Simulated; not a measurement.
Is this SiMo5 stable against decomposition?

Computed with DFT PBE, scalar-relativistic, plane waves, PAW. All cells share a 420 eV cutoff and Γ-centred k meshes spaced about 0.3 Å⁻¹ or finer (0.25 for metals, 2π included). No spin polarisation.

Energies over the elements count from the elements' standard structures at the same level, with no fitted energy shifts.

All energies are static (0 K, no zero-point motion).

The competitors are the elements and 5 reference phases of this chemical system (from databases or known types: Si2Mo, Si2Mo3, Si3Mo5, SiMo, SiMo3), relaxed at the same level; other known phases may be missing.

The candidate was reached from: a cell proposed by chemical analogy.

```cif
data_structure
_symmetry_space_group_name_H-M 'P 1'
_symmetry_Int_Tables_number 1
_cell_length_a 4.4266
_cell_length_b 4.4266
_cell_length_c 5.3659
_cell_angle_alpha 90.000
_cell_angle_beta 90.000
_cell_angle_gamma 120.000
_cell_volume 91.06
loop_
_atom_site_label
_atom_site_type_symbol
_atom_site_fract_x
_atom_site_fract_y
_atom_site_fract_z
_atom_site_occupancy
Si1 Si 0.00000 0.00000 0.00000 1
Mo1 Mo 0.66667 0.33333 0.83102 1
Mo2 Mo 0.33333 0.66667 0.67147 1
Mo3 Mo 0.33333 0.66667 0.16898 1
Mo4 Mo 0.66667 0.33333 0.32853 1
Mo5 Mo 0.00000 0.00000 0.50000 1
```

The lowest competing mixture at this composition:

```json
{"phase": "Mo", "space group": "-", "source": "element", "share of atoms": "0.3333", "ΔE_f (eV/atom)": "0.000"}
{"phase": "SiMo3", "space group": "Pm-3n (No. 223)", "source": "Materials Project", "share of atoms": "0.6667", "ΔE_f (eV/atom)": "-0.317"}
```

Task: What are the hull's energy here, the candidate's formation energy and its margin?

Result: The hull lies at -0.211 eV/atom, the weighted sum of the last column. The candidate has -0.074 eV/atom, which is 137 meV/atom above it (138 meV/atom from unrounded values). It is metastable at best. Phonons aren't part of this comparison.
